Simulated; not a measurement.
ScAu (CsCl type, space group No. 221), a = 3.3214 Å, b = 3.3214 Å, c = 3.3214 Å, α = 90.00°, β = 90.00°, γ = 90.00°.

This is the LDA-relaxed structure.

Q: All from LDA (plane waves, PAW), unless another level is named. Predict the highest zone-centre frequency.

A: 156 cm⁻¹.

Q: Next, the Poisson's ratio?

A: 0.36.

Space group Pm-3m (CsCl type). The first step of the workflow began from a Materials Project structure, measured or hypothetical; the Crystallography Open Database files this formula in space group No. 221, but the cells were not matched. Whether it is the stable phase at ambient conditions was not checked. Symmetry was held in the LDA relaxation; of distortions, only those at the zone centre were tested. No spin polarisation was allowed. As this level gives no gap, phonon frequencies hold no LO–TO term and depend on the k-mesh and smearing (Fermi–Dirac, 0.1 eV here). Spin–orbit coupling is left out wherever it is not named.

Potentials: the later of the program's two PAW sets.
